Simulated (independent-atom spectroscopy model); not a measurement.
X-ray reflectivity of CaF₂ / SrTiO₃

Calculated: specular X-ray reflectivity by Parratt recursion with Névot-Croce roughness and Henke factors; no beam divergence or background; θ is the grazing angle of incidence, not 2θ. Photon energy 6930.3 eV; layers from the top.

| layer | density (g/cm³) | thickness (nm) | roughness of its top (nm) |
| --- | --- | --- | --- |
| CaF₂ | 2.95 | 22.9 | 0.87 |
| SrTiO₃ | 5.12 | substrate | 0.68 |

(θ (°), log₁₀ R): (0.100, -0.02), (0.150, -0.03), (0.200, -0.04), (0.250, -0.07), (0.300, -0.23), (0.350, -0.43), (0.400, -1.09), (0.450, -3.15), (0.500, -1.72), (0.550, -1.86), (0.600, -2.67), (0.650, -3.18), (0.700, -2.51), (0.750, -2.61), (0.800, -3.30), (0.850, -4.07), (0.900, -3.20), (0.950, -3.17), (1.000, -3.67), (1.050, -5.33), (1.100, -3.89), (1.150, -3.69), (1.200, -4.00), (1.250, -5.23), (1.300, -4.69), (1.350, -4.24), (1.400, -4.36), (1.450, -5.08), (1.500, -5.83), (1.550, -4.84), (1.600, -4.78), (1.650, -5.21), (1.700, -7.04), (1.750, -5.56), (1.800, -5.27), (1.850, -5.48), (1.900, -6.33), (1.950, -6.45), (2.000, -5.84), (2.050, -5.86), (2.100, -6.35), (2.150, -7.24), (2.200, -6.50), (2.250, -6.34), (2.300, -6.60), (2.350, -7.31), (2.400, -7.23), (2.450, -6.89), (2.500, -6.97), (2.550, -7.42)

The reflectivity stays below one half from 0.35° on. Away from its ends the grid shows 10 minima deeper than 0.02 in log₁₀ R, and log₁₀ R is -7.4 at 2.55°.
